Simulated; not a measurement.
Relaxed candidate structures of PbS:

A. I4₁/amd, origin choice 1 (No. 141), tI8, AFLOW prototype AB_tI8_141_a_b ("40", as in NbP); a = 4.123 Å, b = 4.123 Å, c = 12.168 Å, α = 90.00°, β = 90.00°, γ = 90.00°; Pb 4a (0.000, 0.000, 0.000); S 4b (0.000, 0.000, 0.500)

B. F-43m (No. 216), cF8, zinc blende type; a = 6.600 Å, b = 6.600 Å, c = 6.600 Å, α = 90.00°, β = 90.00°, γ = 90.00°; S 4c (0.250, 0.250, 0.250); Pb 4a (0.000, 0.000, 0.000)

C. Fd-3m, origin choice 1 (No. 227), cF16, AFLOW prototype AB_cF16_227_a_b (B32, as in NaTl); a = 7.2642 Å, b = 7.2642 Å, c = 7.2642 Å, α = 90.00°, β = 90.00°, γ = 90.00°; Pb 8a (0.000, 0.000, 0.000); S 8b (0.500, 0.500, 0.500)

D. P6₃/mmc (No. 194), hP4; a = 5.001 Å, b = 5.001 Å, c = 5.982 Å, α = 90.00°, β = 90.00°, γ = 120.00°; Pb 2d (0.667, 0.333, 0.250); S 2c (0.333, 0.667, 0.250)

E. P4/nmm, origin choice 1 (No. 129), tP4; a = b = 5.0882 Å, c = 4.1654 Å, α = β = γ = 90.00°; Pb 2c (0.000, 0.500, 0.302); S 2a (0.000, 0.000, 0.000)

F. P6₃mc (No. 186), hP12; a = 5.0058 Å, b = 5.0058 Å, c = 17.0239 Å, α = 90.00°, β = 90.00°, γ = 120.00°; Pb 2a (0.000, 0.000, 0.022); Pb 2b (0.667, 0.333, 0.346); Pb 2b (0.333, 0.667, 0.186); S 2a (0.000, 0.000, 0.361); S 2b (0.667, 0.333, 0.181); S 2b (0.333, 0.667, 0.028)

**Question.** Order them by energy per atom (lowest first) at the level r2SCAN (plane waves to 500 eV, PAW, scalar-relativistic).

**Answer.** D (reference), F (+17 meV/atom), E (+24 meV/atom), B (+133 meV/atom), A (+0.25 eV/atom), C (+0.78 eV/atom)

The lowest structure calculated, Fm-3m, cF8, rock salt type, is not among these; it lies 0.12 eV/atom below the lowest of them. Probably no minimum, since a slightly shaken restart fell lower: I4₁/amd, tI8, AFLOW prototype AB_tI8_141_a_b ("40", as in NbP) (by 0.36 eV/atom, to Fm-3m); F-43m, cF8, zinc blende type (by 0.15 eV/atom, to P3m1); P6₃/mmc, hP4 (by 0.12 eV/atom, to rock salt but for tiny leftover displacements, which lower its symmetry label to Cmc2₁); P4/nmm, tP4 (by 0.14 eV/atom, to Fm-3m).  4 generated cells of layers, chains or molecules, poorly bound without dispersion, are left out. Each run could gain symmetry but not lose that of its start, so entries can be saddle points. All of these are generated cells (placed on structure types, drawn at random, substituted or restacked) that were not matched to a known phase here. Energies are at zero temperature and pressure, without zero-point motion. No spin polarisation in the result. Without spin-orbit coupling the bands of the heavy element are not split, so the gap can be far off. Gaps of cells over 8 atoms come from the SCF mesh and high-symmetry points alone.
